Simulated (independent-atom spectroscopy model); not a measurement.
**Electron backscattering and penetration of Fe₆BC**

Material: Fe₆BC, density 7.697 g/cm³ (from a DFT-relaxed cell). Monte Carlo simulation with 6000 electron tracks, free-atom Dirac elastic cross sections and the Joy-Luo stopping power; no straggling, secondaries or channelling.

Beam tilt 0° from the normal.

```
beam (keV)  backscatter coefficient  mean exit energy / beam energy  depth holding 99 % of tracks (nm)  median deposition depth (nm)  radius holding 90 % of exits (nm)
         5                     0.27                            0.67                                120                            38                                 65
         7                     0.26                            0.67                                200                            67                                110
        10                     0.27                            0.67                                360                           120                                210
```

Run: 0.61 s of CPU time on 1 thread of Intel(R) Xeon(R) Processor @ 2.60GHz (shared host), peak memory 0.87 GiB.
